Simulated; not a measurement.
**Notes on BaGe3**

```
Ge Ba
1.0
     4.46734    0.00000    0.00000
     0.00000    4.46734    0.00000
     0.00000    0.00000    4.46734
Ge Ba
3 1
Direct
  0.00000 0.50000 0.50000
  0.50000 0.00000 0.50000
  0.50000 0.50000 0.00000
  0.00000 0.00000 0.00000
```

Method: r2SCAN, no spin polarisation; PAW, plane waves to 500 eV, 8×8×8 Γ-centred mesh, cold occupations (width 0.0853 eV), atoms fixed.

(1) Give the Bader charges.

(2) Is the cell too large or too small?

(3) What do density and ELF say about some of the short contacts?

(4) Is there a gap?

(5) What is the formation energy?

(6) Are the atoms at rest?

Origin: a known structure type with other elements, at an estimated volume, so it need not be a known compound.

Results:

(1) Bader charges in e: Ba +0.99, Ge -0.33. In the mean Ba gives up most and Ge takes most.

(2) The pressure is 6.4 GPa (compression positive), so with the atoms held at these fractions the cell would first expand.

(3) Ge–Ge at 3.16 Å: least valence density 0.17 e/Å³ and ELF 0.42 there. Ge–Ba at 3.16 Å: least valence density 0.16 e/Å³ and ELF 0.16 there. These are pseudo-fields; inside the PAW spheres they differ from the all-electron ones.

(4) It is a metal, with about 0.71 states/eV a cell as the mean within 0.25 eV of the Fermi level, mostly Ge p (79 %).

(5) 0.08 eV an atom against the elements' usual phases (free molecules for gases, crystals otherwise, with no correction for O₂ or N₂), so at this geometry it isn't bound against them. Relaxing would lower it.

(6) The forces vanish by the symmetry of the sites.

Cost: the run behind this (4 atoms in its input) took 32 s of wall time on one thread (processor not recorded). The program was a development build.
